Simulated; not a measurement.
This input for AcSe2 in the CdI2-type structure was spoiled on purpose:

```yaml
crystal:
  lattice:
    - [4.750446734607, 0.0, 0.0]
    - [-2.375223367303, 4.114007551494, 0.0]
    - [0.0, 0.0, 5.5020190853]
  atoms:
    - { symbol: Ac, position: [0.0, 0.0, 0.0] }
    - { symbol: Se, position: [0.3333333333333, 0.6666666666667, 0.2646858732] }
    - { symbol: Se, position: [0.6666666666667, 0.3333333333333, 0.7353141268] }
basis:
  ecutwfc: 600
  ecutrho_ratio: 5
kpoints:
  mp_grid: { grid: [8, 8, 6] }
hamiltonian:
  xc: pbe
scf:
  occupations: { method: gaussian, width: 0.05 }
  max_iter: 100
output:
  force: true
  stress: true
```

Launched as:
```sh
dft run input.yaml --threads 2 --pin off --max-ram 3072MiB --backend cpu --events-out ev --progress --plain --runs-dir out
```

**Question.** What is wrong with it?

**Answer.** A misspelt key. Against the sound input: output.forces: "forces" → "force" (the cap on iterations is only a precaution).

What the program printed:

```
Error: YAML parse error: error: line 21 column 3: unknown field `force`, expected one of write_density, write_potential, write_potential_components, volumetric_format, write_bands, fatbands, populations, hubbard, elf, band_densities, bader, dos, optics, efg, charged_corrections, wannier, polarization, topological_invariants, transmission, current_voltage, crpa, pair_interaction, rpa_energy, embedding, core_levels, xc_energy_on_converged_density, boltztrap, local_orbitals, orbitals, eigenstates, states_by_energy, atomic_orbital_hamiltonian, active_space, given_orbital_levels, support_matrices, forces, stress, cutoff_correction, eigenvalues, band_residual_tolerance, publish_guard_bands
  --> <input>:21:3
   |
```

The input was refused before any iteration. Cost: 0.03 s on 2 threads of Arm Neoverse V2 (shared host), peak memory 0.021 GiB. The run before the change (PBE, 600 eV, 8×8×6 mesh) gave:

| run | P (GPa) | gap on the mesh (eV) | cell moment (μB) | largest force component (eV/Å) |
| --- | --- | --- | --- | --- |
| sound | 0.0 | metal | – | 0.003 |

This is a trial structure made by placing the elements on a prototype's sites, so it needn't be the stable form.

Of that run: The cell is a metal with an odd number of electrons, and spin polarisation wasn't tried. The structure is layered, and this functional has no dispersion term, so the layers' spacing is poorly fixed, often too long, and so is what hangs on it.
